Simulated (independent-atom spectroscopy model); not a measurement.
Calculated: angle-resolved photoelectron peak ratio of a uniform film on a substrate, with effective attenuation lengths from TPP-2M inelastic mean free paths (nominal band gaps) corrected for elastic scattering by the single-scattering albedo, Dirac-Hartree-Slater cross sections, magic-angle geometry in the dipole approximation. Angles are from the surface normal. Film BN (1.99 g/cm³) on Al₂O₃ (3.95 g/cm³), photon energy 1486.7 eV, peaks N 1s (film) and O 1s (substrate).

Attenuation lengths: 2.87 nm for the film peak in the film, 2.58 nm for the substrate peak in the film and 2.06 nm in the substrate.

Task: The model is R = R∞·[1 − exp(−d/(L_f cos θ))]/exp(−d/(L_s cos θ)), with L_f and L_s the lengths of the film and substrate peaks in the film, and R∞ = 0.5938 the ratio of the two bulk signals. How thick is the film?

```csv
emission angle (°),film/substrate ratio
0,14.0
10,14.8
20,17.4
30,23.6
40,38.8
45,55.4
50,87.9
55,162
```

Result: d = 8.3 nm. At normal emission 1 − exp(−d/L_f) = 0.945 and exp(−d/L_s) = 0.0400, which gives R ≈ 14.0.
